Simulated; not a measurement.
Input file for the program:

Input:
```yaml
crystal:
  lattice:
    - [5.1407255834, 0.0, 0.0]
    - [0.0, 5.1407255834, 0.0]
    - [0.0, 0.0, 5.1407255834]
  atoms:
    - { symbol: La, position: [0.5, 0.5, 0.0] }
    - { symbol: La, position: [0.0, 0.5, 0.5] }
    - { symbol: La, position: [0.5, 0.0, 0.5] }
    - { symbol: In, position: [0.0, 0.0, 0.0] }
    - { symbol: N, position: [0.5, 0.5, 0.5] }
kpoints:
  mp_grid: { grid: [8, 8, 8] }
hamiltonian:
  xc: r2scan
  pseudopotentials: { paw: { folder: ./paw }, kind: paw }
scf:
  occupations: { method: gaussian, width: 0.05 }
relax:
  f_tol: 0.01
  max_steps: 60
  cell: { stress_tol: 0.008 }
output: { eigenvalues: true }
```

Output (shortened):

```
Pseudopotential: La, paw, valence charge 11
Pseudopotential: In, paw, valence charge 13
Pseudopotential: N, paw, valence charge 5
Functional definition: r2SCAN
Crystal: 5 atoms, lattice volume = 135.854 Å³
Basis set: ecut = 500 eV, 3407 PW (Γ), exchange–correlation on 160×160×160 points (64 copies of the dense FFT grid, shifted against one another)
Bands: 31, of which v1, the nominal top of the filled ones, is band 26 counted from 1 (25 counted from 0)
Symmetry: 48 space group operations
Space group: Pm-3m (ITA 221), of the structure as read, at distance tolerance 5.1e-5 Å
k-points: 35 of 512
iter 1 solved again at ethr=3.02e-3 eV; its pass at ethr=3.10e-3 eV (dr2=1.54e0 eV) is discarded
SCF iter   1: F=—  HF=-24796.334912 eV  |F-HF|=—  |Δ(HF+E_count)|=         —  Δρ=2.97e-2  dr2=1.54e0  dr2_τ=8.13e-2  ethr=3.02e-3  ⟨swp⟩=1.0  Hψ=6691  notcnv=0
preconditioner: auto → Kerker (q_TF=auto, 2.317 Å⁻¹)
SCF iter   2: F=—  HF=-24796.475626 eV  |F-HF|=—  |Δ(HF+E_count)|=   1.41e-1  Δρ=1.72e-2  dr2=4.78e-1  dr2_τ=8.43e-3  ethr=3.02e-3  ⟨swp⟩=2.9  Hψ=1851  notcnv=0
preconditioner: auto → Resta (q_TF=auto, 2.317 Å⁻¹)
SCF iter   3: F=—  HF=-24796.513812 eV  |F-HF|=—  |Δ(HF+E_count)|=   3.82e-2  Δρ=9.81e-3  dr2=1.26e-1  dr2_τ=1.57e-2  ethr=9.36e-4  ⟨swp⟩=4.5  Hψ=2400  notcnv=0  defer=33
SCF iter   4: F=—  HF=-24796.504295 eV  |F-HF|=—  |Δ(HF+E_count)|=   9.52e-3  Δρ=3.09e-3  dr2=1.86e-2  dr2_τ=2.68e-3  ethr=2.47e-4  ⟨swp⟩=3.1  Hψ=1639  notcnv=0  defer=33
SCF iter   5: F=—  HF=-24796.505439 eV  |F-HF|=—  |Δ(HF+E_count)|=   1.14e-3  Δρ=9.97e-4  dr2=1.43e-3  dr2_τ=2.99e-5  ethr=3.65e-5  ⟨swp⟩=2.5  Hψ=1849  notcnv=0  defer=33
SCF iter   6: F=—  HF=-24796.506319 eV  |F-HF|=—  |Δ(HF+E_count)|=   8.80e-4  Δρ=2.21e-4  dr2=7.75e-5  dr2_τ=2.20e-6  ethr=2.81e-6  ⟨swp⟩=2.4  Hψ=1828  notcnv=0  defer=33
SCF iter   7: F=—  HF=-24796.506347 eV  |F-HF|=—  |Δ(HF+E_count)|=   2.78e-5  Δρ=2.49e-5  dr2=8.34e-7  dr2_τ=2.36e-8  ethr=1.52e-7  ⟨swp⟩=2.0  Hψ=1440  notcnv=0  defer=33
SCF iter   8: F=-24796.506348 eV  HF=-24796.506348 eV  |F-HF|=2.78e-8  |Δ(HF+E_count)|=   1.16e-6  Δρ=5.17e-6  dr2=4.66e-8  dr2_τ=9.03e-10  ethr=1.96e-10  ⟨swp⟩=14.1  Hψ=6216  notcnv=0
SCF 1 converged in 8 iterations: F = -24796.506348 eV  dr2 = 4.66e-8
relax step   1: F+E_penalty+E_count = -24796.50634822 eV  Δ(F+E_penalty+E_count) = +0.000e0 eV  max|allowed force component| = 0.0 eV/Å  Δτ_max = 0.0000 Å  P = -0.078 GPa  Ω = 135.854 Å³  (8 SCF iters, dr2 threshold 1.00e-7 eV, accepted)
Crystal: 5 atoms, lattice volume = 135.502 Å³
iter 1 solved again at ethr=2.54e-7 eV; its pass at ethr=3.10e-3 eV (dr2=1.29e-4 eV) is discarded
SCF iter   1: F=—  HF=-24796.506047 eV  |F-HF|=—  |Δ(HF+E_count)|=         —  Δρ=2.05e-4  dr2=1.18e-4  dr2_τ=8.20e-5  ethr=2.54e-7  ⟨swp⟩=2.0  Hψ=7173  notcnv=0
preconditioner: auto → Kerker (q_TF=auto, 2.318 Å⁻¹)
SCF iter   2: F=—  HF=-24796.506367 eV  |F-HF|=—  |Δ(HF+E_count)|=   3.21e-4  Δρ=7.41e-5  dr2=2.47e-5  dr2_τ=9.31e-7  ethr=2.32e-7  ⟨swp⟩=2.0  Hψ=1902  notcnv=0
SCF iter   3: F=—  HF=-24796.506362 eV  |F-HF|=—  |Δ(HF+E_count)|=   5.02e-6  Δρ=3.29e-5  dr2=3.32e-6  dr2_τ=4.77e-8  ethr=4.85e-8  ⟨swp⟩=2.0  Hψ=1319  notcnv=0
SCF iter   4: F=—  HF=-24796.506363 eV  |F-HF|=—  |Δ(HF+E_count)|=   3.46e-7  Δρ=1.80e-5  dr2=7.32e-7  dr2_τ=7.04e-8  ethr=6.52e-9  ⟨swp⟩=2.0  Hψ=1513  notcnv=0
SCF iter   5: F=—  HF=-24796.506362 eV  |F-HF|=—  |Δ(HF+E_count)|=   1.06e-7  Δρ=5.25e-6  dr2=4.15e-8  dr2_τ=2.12e-9  ethr=1.44e-9  ⟨swp⟩=2.0  Hψ=1834  notcnv=0
SCF iter   6: F=-24796.506362 eV  HF=-24796.506362 eV  |F-HF|=2.59e-9  |Δ(HF+E_count)|=   1.31e-8  Δρ=1.59e-6  dr2=6.90e-9  dr2_τ=1.81e-10  ethr=3.00e-11  ⟨swp⟩=6.2  Hψ=4774  notcnv=0
SCF 2 converged in 6 iterations: F = -24796.506362 eV  dr2 = 6.90e-9
relax step   2: F+E_penalty+E_count = -24796.50636249 eV  Δ(F+E_penalty+E_count) = -1.427e-5 eV  max|allowed force component| = 0.0 eV/Å  Δτ_max = 0.0000 Å  P = +0.099 GPa  Ω = 135.502 Å³  energy of the carried Pulay correction = +3.698e-5 eV  (6 SCF iters, …
Crystal: 5 atoms, lattice volume = 135.699 Å³
iter 1 solved again at ethr=7.84e-8 eV; its pass at ethr=3.10e-3 eV (dr2=4.00e-5 eV) is discarded
SCF iter   1: F=—  HF=-24796.506301 eV  |F-HF|=—  |Δ(HF+E_count)|=         —  Δρ=1.13e-4  dr2=3.63e-5  dr2_τ=2.56e-5  ethr=7.84e-8  ⟨swp⟩=2.0  Hψ=7110  notcnv=0
preconditioner: auto → Kerker (q_TF=auto, 2.318 Å⁻¹)
SCF iter   2: F=—  HF=-24796.506401 eV  |F-HF|=—  |Δ(HF+E_count)|=   1.01e-4  Δρ=4.16e-5  dr2=7.86e-6  dr2_τ=2.79e-7  ethr=7.13e-8  ⟨swp⟩=2.0  Hψ=1907  notcnv=0
SCF iter   3: F=—  HF=-24796.506401 eV  |F-HF|=—  |Δ(HF+E_count)|=   2.17e-7  Δρ=1.83e-5  dr2=1.03e-6  dr2_τ=1.51e-8  ethr=1.54e-8  ⟨swp⟩=2.0  Hψ=1319  notcnv=0
SCF iter   4: F=—  HF=-24796.506403 eV  |F-HF|=—  |Δ(HF+E_count)|=   1.18e-6  Δρ=1.02e-5  dr2=2.33e-7  dr2_τ=2.28e-8  ethr=2.02e-9  ⟨swp⟩=2.0  Hψ=1535  notcnv=0
SCF iter   5: F=—  HF=-24796.506403 eV  |F-HF|=—  |Δ(HF+E_count)|=   3.61e-8  Δρ=2.72e-6  dr2=1.03e-8  dr2_τ=5.75e-10  ethr=4.56e-10  ⟨swp⟩=2.0  Hψ=1783  notcnv=0
SCF iter   6: F=—  HF=-24796.506403 eV  |F-HF|=—  |Δ(HF+E_count)|=   3.59e-9  Δρ=8.06e-7  dr2=1.69e-9  dr2_τ=4.44e-11  ethr=2.02e-11  ⟨swp⟩=2.1  Hψ=1507  notcnv=0
SCF iter   7: F=—  HF=-24796.506403 eV  |F-HF|=—  |Δ(HF+E_count)|=  6.91e-11  Δρ=2.47e-7  dr2=1.22e-10  dr2_τ=1.49e-12  ethr=3.32e-12  ⟨swp⟩=2.0  Hψ=1531  notcnv=0
SCF iter   8: F=—  HF=-24796.506403 eV  |F-HF|=—  |Δ(HF+E_count)|=  2.91e-11  Δρ=9.58e-8  dr2=1.54e-11  dr2_τ=9.32e-13  ethr=1.00e-12  ⟨swp⟩=2.0  Hψ=1195  notcnv=0
SCF iter   9: F=-24796.506403 eV  HF=-24796.506403 eV  |F-HF|=2.18e-11  |Δ(HF+E_count)|=  3.64e-11  Δρ=2.10e-8  dr2=8.51e-13  dr2_τ=9.54e-15  ethr=1.00e-12  ⟨swp⟩=4.8  Hψ=5100  notcnv=0
SCF 3 converged in 9 iterations: F = -24796.506403 eV  dr2 = 8.51e-13
relax step   3: F+E_penalty+E_count = -24796.50640254 eV  Δ(F+E_penalty+E_count) = -5.432e-5 eV  max|allowed force component| = 0.0 eV/Å  Δτ_max = 0.0000 Å  P =  0.000 GPa  Ω = 135.699 Å³  energy of the carried Pulay correction = +1.632e-5 eV  (9 SCF iters, accepted)
Crystal: 5 atoms, lattice volume = 135.699 Å³
iter 1 solved again at ethr=9.24e-9 eV; its pass at ethr=3.10e-3 eV (dr2=4.71e-6 eV) is discarded
SCF iter   1: F=—  HF=-24796.506384 eV  |F-HF|=—  |Δ(HF+E_count)|=         —  Δρ=1.17e-6  dr2=1.92e-10  dr2_τ=7.57e-10  ethr=9.24e-9  ⟨swp⟩=5.3  Hψ=9488  notcnv=0
preconditioner: auto → Kerker (q_TF=auto, 2.318 Å⁻¹)
SCF iter   2: F=—  HF=-24796.506384 eV  |F-HF|=—  |Δ(HF+E_count)|=   1.80e-7  Δρ=6.40e-7  dr2=6.78e-11  dr2_τ=6.54e-11  ethr=1.00e-12  ⟨swp⟩=3.3  Hψ=2815  notcnv=0
SCF iter   3: F=—  HF=-24796.506384 eV  |F-HF|=—  |Δ(HF+E_count)|=  2.98e-10  Δρ=1.41e-7  dr2=1.89e-11  dr2_τ=4.81e-12  ethr=1.00e-12  ⟨swp⟩=2.0  Hψ=1194  notcnv=0
SCF iter   4: F=-24796.506384 eV  HF=-24796.506384 eV  |F-HF|=3.64e-12  |Δ(HF+E_count)|=  7.28e-12  Δρ=3.44e-8  dr2=5.59e-13  dr2_τ=1.58e-13  ethr=1.00e-12  ⟨swp⟩=7.6  Hψ=5623  notcnv=0
SCF 4 converged in 4 iterations: F = -24796.506384 eV  dr2 = 5.59e-13
relax step   4: F+E_penalty+E_count = -24796.50638443 eV  Δ(F+E_penalty+E_count) = +1.811e-5 eV  max|allowed force component| = 0.0 eV/Å  Δτ_max = 0.0000 Å  P =  0.000 GPa  Ω = 135.699 Å³  stress off target by 5.85e-5 GPa  SCF on the basis re-selected at this …
basis re-selected at this cell: Δ(F+E_penalty+E_count) = +1.811e-5 eV, ΔP = +0.000 GPa vs the last step
the relaxation is at rest under the 48 symmetry operations that the run kept from its start: a minimum is not shown …
SCF converged after 4 iterations
Stability not checked: this state was not tested for a lower state beside it, because too few of the mixer's solves of this state at the end of the SCF gave a …
Free energy (F): -24796.506384 eV
Harris-Foulkes:  -24796.506384 eV  (|F-HF|=3.64e-12)
Internal energy: -24796.503351 eV  (E = F + TS)
E sigma→0 (E₀):  -24796.504868 eV
Entropy (-TS):   -0.003033 eV (-0.607 meV/atom)
Fermi energy:    11.478013 eV
--- Per-component energies (eV) ---
  E_band       = -130.682180
  E_kinetic    = 904.268677
  E_local      = -2181.577659  (includes V_loc(G=0)·N_el)
  E_nonlocal   = 618.432369
  E_hartree    = 834.094025
  E_xc         = -595.956362
  E_vxc        = -650.972940  (∫ρ·V_xc dr)
  E_paw        = -20679.455638  (= ΣΔE_a)
  E_vpaw       = -524.414694  (= ΣTr[D̂ρ^β])
  E_aug_tail   = -0.000051  (compensation charges beyond the density's cutoff)
  E_vtau       = 35.394079  (kinetic-family band-sum trace: ∫τ·v_τ [+ j·A + Jᵃ·Aᵃ] dr)
  E_ewald      = -3697.449367
  E_core_change = 1.140654  (= ΣΔE_core)
  E_smearing   = -0.003033  (= −TS)
  E_closure    = 0.000000  (closes the sum)
  Σ components = -24796.506384   (vs F -24796.506384, Δ=0.00e0)
  [band-id]    e_kinetic+e_local+e_nonlocal+2·e_hartree+e_vxc+e_vpaw+e_augmentation_tail+e_vtau = -130.682169   (vs E_band -130.682180, Δ=1.10e-5)
--- Forces (eV/Å), atoms counted from 1 ---
  atom   1  La     0.00000000     0.00000000     0.00000000
  atom   2  La     0.00000000     0.00000000     0.00000000
  atom   3  La     0.00000000     0.00000000     0.00000000
  atom   4  In     0.00000000     0.00000000     0.00000000
  atom   5  N      0.00000000     0.00000000     0.00000000
  max |Σ_I F_I| component: 0.0 eV/Å
--- Stress (GPa, compression-positive) ---
       -0.000059       0.000000       0.000000
        0.000000      -0.000059       0.000000
        0.000000       0.000000      -0.000059
  P = ⅓ Tr σ = -0.0001 GPa (-0.001 kbar)
--- Band table (eV; the first three rows and the last of 35) ---
  k-point 0: bands = ["-22.4970", "-22.1851", "-22.1851", "-6.3679", "-6.3679", "-6.3679", "-5.5312", "-5.5312", "-5.5312", "-5.1345", "-5.1345", "-5.1345", "-3.1438", "-2.6580", "-2.6580", "-2.6580", "-2.6454", "-2.6454", "5.4355", "9.7836", "9.7836", …
  k-point 1: bands = ["-22.4866", "-22.1955", "-22.1849", "-6.3721", "-6.3437", "-6.3437", "-5.5432", "-5.5432", "-5.5395", "-5.2725", "-5.1551", "-5.1551", "-2.9312", "-2.6579", "-2.6536", "-2.6536", "-2.6437", "-2.6418", "5.5498", "9.4464", "9.7200", …
  k-point 2: bands = ["-22.4577", "-22.2245", "-22.1844", "-6.3781", "-6.2783", "-6.2783", "-5.5805", "-5.5805", "-5.5592", "-5.5410", "-5.2031", "-5.2031", "-2.6577", "-2.6428", "-2.6428", "-2.6398", "-2.6332", "-2.4751", "5.8620", "8.7040", "9.6158", …
  k-point 34: bands = ["-22.2843", "-22.2843", "-22.2843", "-7.8158", "-6.2110", "-6.2110", "-6.2110", "-5.1365", "-5.1365", "-5.1365", "-5.0677", "-5.0677", "-2.6567", "-2.6567", "-2.6567", "-2.6308", "-2.6308", "-0.5144", "5.9682", "7.1300", "7.1300", …
--- Relaxed structure (3 steps of the walk, 2 accepted, 1 SCFs on fresh bases) ---
  F+E_penalty+E_count = -24796.50638443 eV   max|allowed force component| = 0.0 eV/Å   (the final SCF, on the basis selected at the relaxed cell)
  cell:  # Å, volume = 135.6988 Å³
    - [5.138763758498353, 0.0, 0.0]
    - [0.0, 5.138763758498353, 0.0]
    - [0.0, 0.0, 5.138763758498353]
  atoms:
    - { symbol: La, position: [0.49999999999999994, 0.49999999999999994, 1.1812132833963516e-46] }
    - { symbol: La, position: [8.086763680237374e-46, 0.49999999999999994, 0.49999999999999994] }
    - { symbol: La, position: [0.49999999999999994, 1.2522036305017441e-46, 0.49999999999999994] }
    - { symbol: In, position: [1.671871108807144e-45, -1.0193643479309863e-46, -1.0903507231350942e-46] }
    - { symbol: N, position: [0.49999999999999994, 0.49999999999999994, 0.49999999999999994] }
```

Cost: around 2.2 core-minutes (rough) on shared cores.

The workflow started from a Materials Project entry (that database holds measured and hypothetical structures alike); the Crystallography Open Database files this formula in space group No. 221, but the cells were not matched. Whether it is the stable phase at ambient conditions was not checked. The r²SCAN relaxation kept the symmetry of its start; its stability against distortions is not shown here. Spin–orbit coupling is left out wherever it is not named.

Potentials: the earlier of the program's two PAW sets. The files were generated under PBE; for other functionals the program regenerates the frozen cores, and for LDA and PBEsol the local potential too.

The program is a plane-wave DFT code.
